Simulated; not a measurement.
# Property card for MoS2

MoS2:
```
CELL_PARAMETERS angstrom
      3.19451     0.00000     0.00000
     -1.59726     2.76653     0.00000
      0.00000     0.00000     6.92320
ATOMIC_POSITIONS crystal
  Mo 0.00000 0.00000 0.00000
  S  0.33333 0.66667 0.22862
  S  0.66667 0.33333 0.77138
```

Space group P-3m1 (No. 164), CdI2 type; conventional cell a = b = 3.195 Å, c = 6.923 Å, α = β = 90.00°, γ = 120.00°.

Method: DFT-PBE with PAW potentials. Structure relaxed to zero pressure with the same functional. Other levels are named where they apply.

Cell and energy:

Volume per atom: 20.40 Å³
Density: 4.34 g/cm³
Formation energy from the elements (no fitted shifts): -615 meV/atom

Electronic structure:

Electronic character: metallic (no gap)
Density of states at the Fermi level: 0.43 states/eV per atom (mean over ±0.08 eV)

A made-up cell: these elements were put on the sites of a structure type; the Crystallography Open Database copy checked does not list it. It is not the phase usual at ambient conditions (space group No. 160, 194). Symmetry was held in the PBE relaxation; whether a distortion lowers the energy is not shown. No spin polarisation was allowed. A crystal of weakly bound layers computed without a dispersion correction: the cell and the soft elastic constants depend strongly on that. The references are the lowest solids computed at this level, not always the standard phases. Scalar-relativistic: spin–orbit coupling is off unless named, which matters more the heavier the elements.

Potentials: the later of the program's two PAW sets.
